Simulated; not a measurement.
C (space group R-3m)

```
CELL_PARAMETERS angstrom
      1.22764     0.70878     3.34924
     -1.22764     0.70878     3.34924
      0.00000    -1.41755     3.34924
ATOMIC_POSITIONS crystal
  C  0.33335 0.33335 0.33335
  C  0.66665 0.66665 0.66665
```

In this cell atom 1 (C, nearest neighbour C at 1.418 Å; its periodic images, 2.5 Å or more away, move with it) is moved by s along Cartesian z, unit vector (0.000, 0.000, 1.000); all other atoms and the cell stay fixed.

All values below come from r2SCAN+rVV10 (plane waves to 500 eV, PAW, scalar-relativistic). k mesh 13×13×13 (Γ-centred), Fermi-Dirac smearing 0.05 eV. The energy includes the smearing's −TS. C was relaxed with its symmetry unable to fall. The relaxation of C began in C2/m and ended in this group. This is one of several known forms of C; the measured ambient cells at hand have space group No. 194 or 225 or 227. The zero of ΔE is the undisplaced structure.

| s (Å) | ΔE (meV/cell) |
|---|---|
| -0.280 | 681 |
| -0.224 | 434 |
| -0.168 | 244 |
| -0.112 | 108 |
| -0.056 | 27 |
| 0.000 | 0 |
| 0.056 | 27 |
| 0.112 | 108 |
| 0.168 | 242 |
| 0.224 | withheld |
| 0.280 | 673 |

Problem. Fit a polynomial form (powers 2, 3, 4) to the given rows and predict ΔE at s = 0.224.

Solution. Least squares on the 10 given rows: ΔE = (8590)·s² + (-178.0)·s³ + (569.3)·s⁴, in meV/cell with s in Å; root-mean-square residual 0.2 meV/cell. At 0.224 the fit gives 430 meV/cell; the calculation gives 431 meV/cell, so the interpolation is off by -1 (-0.2 %). The quadratic term alone would give 431 meV/cell.

(For displaced atoms, the force is minus the slope of the energy, and its curvature is a force constant, which sets phonon frequencies.)
